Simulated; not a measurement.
TiAl:
```yaml
crystal:
  lattice:
    - [2.81205, 0.00000, 0.00000]
    - [-1.40603, 2.43531, 0.00000]
    - [0.00000, 0.00000, 4.59066]
  atoms:
    - { symbol: Ti, position: [0.00000, 0.00000, 0.00000] }
    - { symbol: Al, position: [0.33333, 0.66667, 0.50000] }
```

Relaxed with LDA. Special points in fractions of this cell's reciprocal vectors: Γ (0.000, 0.000, 0.000); M (0.500, 0.000, 0.000); K (0.333, 0.333, 0.000); A (0.000, 0.000, 0.500); L (0.500, 0.000, 0.500); H (0.333, 0.333, 0.500).

**Question.** List the band energies nearest the Fermi level at these points for the unnamed program at the LDA level (PAW).

**Answer.** In eV from the Fermi level; about four levels below and three above (degenerate sets whole), none deeper than 8.9 eV; points with the same levels are listed once.

```json
[
 {"k": "Γ", "below": "-2.36 -1.81", "above": "1.31 1.31 2.91 2.91"},
 {"k": "M", "below": "-3.83 -2.82 -1.69 -1.11", "above": "2.18 4.23 4.31"},
 {"k": "K", "below": "-1.71 -1.69 -0.63 -0.10", "above": "2.00 2.97 4.38"},
 {"k": "A", "below": "-8.24 -5.34 -0.50", "above": "1.32 1.32 2.83 2.83"},
 {"k": "L", "below": "-3.82 -2.44 -1.94", "above": "0.68 0.97 1.97"},
 {"k": "H", "below": "-2.14 -2.02 -0.69 -0.60", "above": "0.02 1.29 3.41"}
]
```

Space group P-6m2. The workflow started from a Materials Project entry (that database holds measured and hypothetical structures alike); the Crystallography Open Database copy checked does not list it. With Ti and Al taken as one species the cell has the higher symmetry P6_3/mmc, so it may be an ordered model of a mixed-site phase. It is not the phase usual at ambient conditions (space group No. 123). The LDA relaxation kept the symmetry of its start; its stability against distortions is not shown here. The run is not spin-polarised.

Potentials: the earlier of the program's two PAW sets. The files were generated under PBE; for other functionals the program regenerates the frozen cores, and for LDA and PBEsol the local potential too.
